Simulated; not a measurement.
# AlAu, first-principles data

AlAu:
```
AlAu
1.0
    3.18124     0.00000     0.00000
    0.00000     3.18124     0.00000
    0.00000     0.00000     3.18124
Al Au
1 1
Direct
  0.00000   0.00000   0.00000
  0.50000   0.50000   0.50000
```

Space group Pm-3m (No. 221), CsCl type; conventional cell a = b = c = 3.1812 Å, α = β = γ = 90.00°.

Method: the unnamed program at the r²SCAN level (PAW). The cell and atoms are relaxed at this level. Other levels are named where they apply.

### Cell and energy

Volume per atom: 16.10 Å³
Density: 11.55 g/cm³
Formation energy from the elements (no fitted shifts): -22 kJ/mol of atoms

### Electronic structure

* **Electronic character**: metallic (no gap)
* **Density of states at the Fermi level**: 0.30 states/eV per atom (mean over ±0.08 eV)
* **Gap with spin–orbit coupling**: none (metallic)

### Mechanics

- Bulk modulus (Birch–Murnaghan fit): 1320 kbar
- Pressure derivative B′: 5.7
- Elastic constants (relaxed ions, GPa): C11 = 121, C12 = 141, C44 = -2.4
- Mechanical stability: unstable (C has a negative eigenvalue)

### Phonons

- Highest zone-centre frequency = 157 cm⁻¹
- Zone-centre stability = no imaginary mode at Γ

### Charges

- Bader charges = Al +1.84, Au -1.84 e

The first step of the workflow began from a Materials Project structure, measured or hypothetical; the Crystallography Open Database copy checked does not list it. With Al and Au taken as one species the cell has the higher symmetry Im-3m, so it may be an ordered model of a mixed-site phase. Its standing as an ambient phase is unchecked. Symmetry was held in the r²SCAN relaxation. As this level gives no gap, shear constants depend on the k-mesh and smearing (Fermi–Dirac, 0.1 eV here). As this level gives no gap, phonon frequencies hold no LO–TO term and depend on the k-mesh and smearing (Fermi–Dirac, 0.1 eV here). The references are the lowest solids computed at this level, not always the standard phases. Spin–orbit coupling is left out wherever it is not named.

Potentials: the later of the program's two PAW sets.
